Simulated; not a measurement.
Formation energies at 0 K from DFT-PBE with PAW potentials, against the elements in the same set-up, with no fitted corrections:

```tsv
phase	ΔH_f (eV/atom)
La3In, Cu3Au type	-0.301
LaIn, CsCl type	-0.517
La2In, P6_3/mmc (La on 2a, La on 2d, In on 2c)	-0.364
LaIn3, Cu3Au type	-0.489
```

Task: Is LaIn2, Imma (La on 4e, In on 8h) stable against these phases and the elements? Estimate its formation energy too.

Result: Its ΔH_f is -0.520 eV/atom. The lowest competing mixture is 0.67 LaIn3 + 0.33 LaIn (fractions of atoms) at -0.498 eV/atom, so it lies 22 meV/atom below it and is stable within this set. The full set behind this holds at least three quarters of the ordered compounds of these elements in the selection from the Crystallography Open Database that was checked; others could change the result.

Standing as an ambient phase not checked: LaIn2, Imma (La on 4e, In on 8h); La3In, Cu3Au type; LaIn, CsCl type; La2In, P6_3/mmc (La on 2a, La on 2d, In on 2c); LaIn3, Cu3Au type. Began spin-polarised and lost the moments: La2In, P6_3/mmc (La on 2a, La on 2d, In on 2c). All cells were relaxed under the symmetry of their starts (and spin orders); stability against distortions was not tested throughout. Scalar-relativistic: spin–orbit coupling is off unless named, which matters more the heavier the elements.

Potentials: the later of the program's two PAW sets.

Formation energies count from the lowest solids of the elements computed at the same level, not from gases.
